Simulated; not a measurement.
## K4ZrO4: Electric field gradients

The cell is a Materials Project structure (computed, not necessarily an observed phase), taken as it stands.

Space group P-1 (No. 2); a = 6.5537, b = 6.5606, c = 9.7762 Å, α = 72.07°, β = 80.16°, γ = 67.13°.

```
site  Wyckoff  site symmetry       x       y       z
  K1       2i              1  0.7756  0.0419  0.3856
  K3       2i              1  0.7401  0.5883  0.1718
  K5       2i              1  0.2413  0.7608  0.0246
  K7       2i              1  0.2735  0.5140  0.4407
  Zr       2i              1  0.2800  0.1536  0.2444
 O11       2i              1  0.0378  0.2898  0.3773
 O13       2i              1  0.5384  0.1586  0.6458
 O15       2i              1  0.4676  0.3444  0.1934
 O17       2i              1  0.1403  0.1595  0.0788
```

One atom of each set is listed.

Computed with an electronic-structure code: DFT, r2SCAN, plane waves and PAW, scalar-relativistic, 500 eV cutoff, Γ-centred 4×4×3 k-points, Fermi–Dirac smearing 0.02 eV.

V_zz is the principal component of the electric field gradient with the largest magnitude, η = (V_xx − V_yy)/V_zz and C_Q = eQV_zz/h.

⁴¹K: I = 3/2, Q = 73.40 mb; ⁹¹Zr: I = 5/2, Q = -176.0 mb; ¹⁷O: I = 5/2, Q = -25.58 mb. Nuclear quadrupole moments: year-2017 set (Pyykkö).

(1) Which values are expected at the nuclei?

Answers

(1) 

```
site  atoms                                  first shell  V_xx, V_yy, V_zz (10²¹ V/m²)     η  C_Q (MHz)
  K1      2                           5 O at 2.72–2.94 Å            -0.69, -3.20, 3.89  0.64       6.91
  K3      2  5 O at 2.68–3.26 Å; also 4 K at 3.37–3.63 Å             0.29, 1.73, -2.02  0.71      -3.58
  K5      2                           4 O at 2.64–2.70 Å             0.65, 2.14, -2.79  0.53      -4.94
  K7      2                           5 O at 2.67–2.86 Å            -1.14, -1.72, 2.87  0.20       5.09
  Zr      2                           4 O at 1.98–1.99 Å             0.83, 3.97, -4.80  0.66       20.4
 O11      2      1 Zr at 1.98 Å; also 5 K at 2.67–2.77 Å            0.094, 1.15, -1.25  0.85      0.771
 O13      2      1 Zr at 1.99 Å; also 5 K at 2.73–2.94 Å             0.94, 1.07, -2.01  0.06       1.24
 O15      2      1 Zr at 1.98 Å; also 5 K at 2.67–2.86 Å             0.45, 1.12, -1.57  0.42      0.969
 O17      2      1 Zr at 1.98 Å; also 4 K at 2.64–3.26 Å             0.68, 1.64, -2.32  0.41       1.43
```

At O17 V_zz points along its bond to Zr (within 6°).

Without spin–orbit coupling (the program notes it for Zr) the gradients can shift by some per cent, and by up to a factor of two, as the program warns.

Hardware: 1 thread of Intel Xeon 6975P-C (Granite Rapids) (x86_64; 32 cores open to the job, memory cap 2.5 GiB, no GPU), a shared host with a load of 0.4 a core. Wall time 83 s, CPU time 84 s, peak memory 1.7 GiB.
